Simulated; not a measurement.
AgF (rock salt, Fm-3m) under volume change, plane-wave PAW PBE, scaled uniformly.

```json
[
 {"V (Å³/atom)": "14.416", "E − E(relaxed) (meV/atom)": "28.5", "P (GPa)": "7.06"},
 {"V (Å³/atom)": "14.891", "E − E(relaxed) (meV/atom)": "11.9", "P (GPa)": "4.27"},
 {"V (Å³/atom)": "15.367", "E − E(relaxed) (meV/atom)": "2.7", "P (GPa)": "1.93"},
 {"V (Å³/atom)": "15.842", "E − E(relaxed) (meV/atom)": "0.0", "P (GPa)": "0.00"},
 {"V (Å³/atom)": "16.317", "E − E(relaxed) (meV/atom)": "2.4", "P (GPa)": "-1.57"},
 {"V (Å³/atom)": "16.792", "E − E(relaxed) (meV/atom)": "9.0", "P (GPa)": "-2.86"},
 {"V (Å³/atom)": "17.268", "E − E(relaxed) (meV/atom)": "19.2", "P (GPa)": "-3.92"}
]
```

**Question.** What does a third-order Birch–Murnaghan fit give for V₀, B₀ and B′?

**Answer.** V₀ = 15.84 Å³/atom, B₀ = 57.8 GPa, B′ = 5.5.

The workflow started from an entry of the Crystallography Open Database (COD). Its standing as an ambient phase is unchecked. The PBE relaxation kept the symmetry of its start; whether a distortion lowers the energy is not shown. The run is not spin-polarised.

Potentials: the later of the program's two PAW sets.
